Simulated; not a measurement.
**CmTlS₂ (NaFeO2-type structure)**

Method: PBE+U (U_eff = 4 eV on Cm 5f), scalar-relativistic; collinear spin; PAW, 420 eV, 6×6×6 k-mesh, Gaussian smearing of 0.05 eV; PAW files: the program's generated set soft_2.

```
CELL_PARAMETERS angstrom
2.07037 1.19533 7.52823
-2.07037 1.19533 7.52823
0.00000 -2.39066 7.52823
ATOMIC_POSITIONS crystal
Tl 0.50000 0.50000 0.50000
Cm 0.00000 0.00000 0.00000
S 0.26602 0.26602 0.26602
S 0.73398 0.73398 0.73398
```

This is a trial structure made by placing the elements on a prototype's sites, so it needn't be the stable form.

Magnetic state: ferromagnetic, site spin moments Cm 6.76 μB.

The run above is the reference. The same cell was run again with other input settings; several of them aren't fit for production, so the rows show the settings' effect and aren't properties of the material.

| keys changed | outcome | ΔE (meV/atom) | P (GPa) | gap on the mesh (eV) | cell moment (μB) | largest force component (eV/Å) | SCF iterations | rough core-seconds | new warnings |
| --- | --- | --- | --- | --- | --- | --- | --- | --- | --- |
| none (reference) | converged | 0.0 | 0.0 | 1.27 | 7.00 | 0.000 | – | – | – |
| hamiltonian.hubbard: {"sites": [{"species": "Cm", "l": "f", "u_eff": 4.0}]} → {"sites": [{"species": "Cm", "l": "f", "u_eff": 5.0}], "double_counting": "amf"} | converged | – | -0.7 | 0.83 | 7.00 | 0.146 | 13 | 50 | – |
| hamiltonian.hubbard: {"sites": [{"species": "Cm", "l": "f", "u_eff": 4.0}]} → {"sites": [{"species": "Cm", "l": "f", "u_eff": 5.0}], "double_counting": "amf"}; scf.occupations.width: 0.05 → null; scf.occupations.method: "gaussian" → "tetrahedron" | converged | – | -0.7 | 0.83 | 7.00 | 0.146 | 13 | 50 | band table not solved further; tetrahedron derivatives may miss energy slope |
| kpoints.mp_grid.grid: [6, 6, 6] → [2, 2, 2]; hamiltonian.hubbard: {"sites": [{"species": "Cm", "l": "f", "u_eff": 4.0}]} → {"sites": [{"species": "Cm", "l": "f", "u_eff": 6.0}], "double_counting": "fll"}; scf.mixing.algorithm: "msr1"; scf.mixing.beta: 0.9 | converged | – | 1.5 | 1.20 | 7.00 | 0.029 | 9 | 9 | – |
| basis.xc_grid: 1; hamiltonian.xc: "pbe" → "revpbe" | converged | – | 1.5 | 1.34 | 7.00 | 0.031 | 9 | 30 | – |
| scf.occupations.width: 0.05 → null; scf.occupations.method: "gaussian" → "tetrahedron_uncorrected" | converged | 0.0 | 0.0 | 1.27 | 7.00 | 0.000 | 11 | 50 | band table not solved further |
| scf.occupations.method: "gaussian" → "fermi_dirac"; scf.occupations.width: 0.05 → 0.15 | converged | 0.1 | 0.0 | 1.27 | 7.00 | 0.000 | 9 | 40 | – |

These changes also left energy (to 0.1 meV/atom), pressure, gap, moment and forces as in the reference: scf.n_extra_bands: 4; scf.convergence.dr2_threshold: 1e-11.

ΔE is the energy with the smearing extrapolated to zero. It is left out where the change alters the Hamiltonian or the spin treatment. The varied runs start from atomic densities (corrected by the program's trained start where that serves), with the default search for lower states unless a row changes it, while the reference went on from a saved state, so a magnet may end in another state whatever the setting.

What happens with these changes: kpoints.mp_grid.grid: [6, 6, 6] → [3, 3, 3]; scf.occupations.method: "gaussian" → "fermi_dirac"; scf.occupations.width: 0.05 → 0.005?

outcome converged, ΔE (meV/atom) 19.4, P (GPa) 0.3, gap on the mesh (eV) 1.77, cell moment (μB) 7.00, largest force component (eV/Å) 0.028, SCF iterations 9, rough core-seconds 13.

What happens with these changes: scf.lower_state_search: "standard"; kpoints.mp_grid.grid: [6, 6, 6] → [4, 4, 4]?

outcome converged, ΔE (meV/atom) 3.8, P (GPa) 0.1, gap on the mesh (eV) 1.27, cell moment (μB) 7.00, largest force component (eV/Å) 0.004, SCF iterations 9, rough core-seconds 20.

Around-mean-field double counting counts from each spin's mean occupation, so it hardly shifts a half-filled, fully polarised shell: those rows don't show that a U is idle.

Of the reference: Spin–orbit coupling, which matters for such heavy elements, is left out. The run wasn't fully tested for a lower electronic state. Site moments are of spin, integrated over atomic spheres.
